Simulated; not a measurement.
MnAgO2 in space group P-1 (No. 2; Mn on 1h, Ag on 1c, O on 2i), DFT-PBEsol with PAW potentials, all energies at zero smearing, with the estimated change up to a 700 eV cutoff added, with one set of potentials and settings (totals compare only within such a set). Cell of 8 atoms (2 Mn, 2 Ag, 4 O): -25024.171 eV.

```json
[
 {"element": "Mn", "reference phase": "I-43m, 29 atoms in the cell, spin-polarised", "E (eV/atom)": "-3868.8262"},
 {"element": "Ag", "reference phase": "P6_3/mmc, 4 atoms in the cell", "E (eV/atom)": "-7522.2452"},
 {"element": "O", "reference phase": "C2/m, 4 atoms in the cell, spin-polarised", "E (eV/atom)": "-558.3554"}
]
```

Formation energy per atom, worked out: (-25024.171 − 2×(-3868.8262) − 2×(-7522.2452) − 4×(-558.3554))/8 = -1.076 eV/atom (-104 kJ per mol of atoms), at 0 K, without zero-point energy or fitted corrections.

The first step of the workflow began from a Materials Project structure, measured or hypothetical; the Crystallography Open Database copy checked does not list it. Whether it is the stable phase at ambient conditions was not checked. The magnetic orders were compared in space group C2/m; the antiferromagnetic order lowers the symmetry to P-1, and the relaxed cell still lies within 0.08 Å of C2/m. The cell was relaxed with PBEsol under the symmetry of its start, as lowered by the spin order; whether a distortion lowers the energy is not shown. The final state is antiferromagnetic, chosen from 4 collinear starts compared on coarse meshes (ties went to the first, and starts can fall back to one state), not a proven ground state. No Hubbard U is applied. The references are the lowest solids computed at this level, not always the standard phases (solids in place of the gases).

Potentials: the later of the program's two PAW sets.
